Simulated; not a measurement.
YTaN$_{3}$ (cubic perovskite, space group No. 221) under volume change, PBEsol (plane waves, PAW), scaled uniformly.

```
V (Å³/atom)  E − E(relaxed) (meV/atom)  P (GPa)
-----------  -------------------------  -------
11.774                            82.6    24.81
12.162                               ?        ?
12.550                             8.2     6.96
12.938                             0.0     0.00
13.327                               ?        ?
13.715                            28.7   -11.34
14.103                            61.9   -15.91
```

Q: Some entries are withheld; supply them.

A: 
- 12.162, E − E(relaxed) (meV/atom): 34.6
- 12.162, P (GPa): 15.08
- 13.327, E − E(relaxed) (meV/atom): 7.5
- 13.327, P (GPa): -6.06

Q: What does a third-order Birch–Murnaghan fit give for V₀, B₀ and B′?

A: V₀ = 12.94 Å³/atom, B₀ = 218 GPa, B′ = 4.0.

Space group Pm-3m (cubic perovskite). The start of the workflow was typed in or built on a structure type; neither database checked (COD, Materials Project) lists it. Whether it is the stable phase at ambient conditions was not checked. The cell was relaxed with PBEsol under the symmetry of its start. At this level the phase is dynamically unstable (imaginary phonons). No spin polarisation was allowed. Scalar-relativistic: spin–orbit coupling is off unless named, which matters more the heavier the elements.

Potentials: the earlier of the program's two PAW sets. The files were generated under PBE; for other functionals the program regenerates the frozen cores, and for LDA and PBEsol the local potential too.
